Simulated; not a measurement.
HfMoO4: competing structures

Level of theory: DFT PBE, scalar-relativistic, plane waves, PAW. All cells share a 420 eV cutoff and Γ-centred k meshes spaced at most about 0.3 Å⁻¹ (about 0.25 or finer for metals, 2π included). Spin is collinear.

Formation energies are uncorrected and refer to the elements' standard structures at the same level (O₂ as a molecule).

These are static total energies at zero pressure. The comparison covers the computed candidates alone. No dispersion correction is applied, so the spacing and binding between layers, chains or molecules are poorly described (P-3m1), and this can change margins and order among such cells. These runs have no spin–orbit coupling, which can matter for Hf. Kohn–Sham gaps at this level usually fall short of measured ones. The magnetic state reached may not be the lowest.

Invented guesses were relaxed alike, and ends that match in structure, energy and magnetic state were merged. ΔE counts from the first row. Coordination counts O atoms around Hf and Mo (those within 1.25 times the shortest such distance or 1.15 times the sum of covalent radii).

```
#           reached from  type and space group  atoms  Å³/atom  coordination  ΔE (meV/atom)  gap on mesh (eV)           moments
1     CaPbI4 type (Cmmm)         Cmmm (No. 65)      6     12.3    Hf 6, Mo 6              0              0.00  parallel, 1.1 μB
2  Mg4SiGe type (P4/mmm)      P4/mmm (No. 123)      6     10.6    Hf 8, Mo 8             56              0.52  parallel, 1.3 μB
3            random cell       P-3m1 (No. 164)      6     16.2    Hf 6, Mo 6            171              0.00  parallel, 1.2 μB
```

The lowest: Space group Cmmm (No. 65), orthorhombic, a = 6.752 Å, b = 6.767 Å, c = 3.223 Å. Hf has 6 O at 2.10–2.12 Å; Mo is surrounded by 6 O at 2.04–2.05 Å; around O on a site of symmetry m2m lie 2 Mo at 2.05 Å and 1 Hf at 2.12 Å; O on a site of symmetry 2mm has 1 Mo at 2.04 Å and 2 Hf at 2.10 Å. Its energy over the elements is −2.53 eV/atom. A negative formation energy is needed for stability but isn't enough: competing phases decide. An observed structure of this formula, if there is one, may be missing.

```yaml
crystal:
  lattice:
    - [3.37621, -3.38371, 0.00000]
    - [3.37621, 3.38371, 0.00000]
    - [0.00000, 0.00000, 3.22345]
  atoms:
    - { symbol: Hf, position: [0.50000, 0.50000, 0.50000] }
    - { symbol: Mo, position: [0.00000, 0.00000, 0.00000] }
    - { symbol: O, position: [0.81262, 0.18738, 0.50000] }
    - { symbol: O, position: [0.30155, 0.30155, 0.00000] }
    - { symbol: O, position: [0.69845, 0.69845, 0.00000] }
    - { symbol: O, position: [0.18738, 0.81262, 0.50000] }
```

The second: Space group P4/mmm (No. 123), tetragonal, a = 3.560 Å, c = 5.021 Å. Around Hf lie 8 O at 2.19 Å, 8 Mo at 3.56 Å and 4 Hf at 3.56 Å; Mo has 8 O at 2.17 Å, 8 Hf at 3.56 Å and 4 Mo at 3.56 Å; O has 2 Mo at 2.17 Å, 2 Hf at 2.19 Å and 6 O at 2.47–2.56 Å. Counting O atoms around Hf and Mo, the first has Hf 6, Mo 6 and the second has Hf 8, Mo 8. Cells relaxed within their symmetry can be saddle points. Some structure types and database cells were kept out of the candidates from the start, so a known form may be missing.
